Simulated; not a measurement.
Input:

Be2C (fluorite or antifluorite type, space group No. 225), a = b = c = 4.3061 Å, α = β = γ = 90.00°; the cell used has 3 atoms.

This is the HSE06-relaxed structure.

Q: All from the unnamed program at the HSE06 level (PAW), unless another level is named. Predict the smallest direct gap on the standard path.

A: 5.17 eV.

Q: Give the valence-band maximum.

A: at Γ.

Q: Predict the conduction-band minimum.

A: at X (3 equivalent valleys).

Space group Fm-3m (fluorite or antifluorite type). The cell was relaxed with HSE06 under the symmetry of its start. The hybrid was solved on a coarse mesh, the path and, where they were found, the r²SCAN edge points; its band edges are the extreme levels among these.

Potentials: the later of the program's two PAW sets.
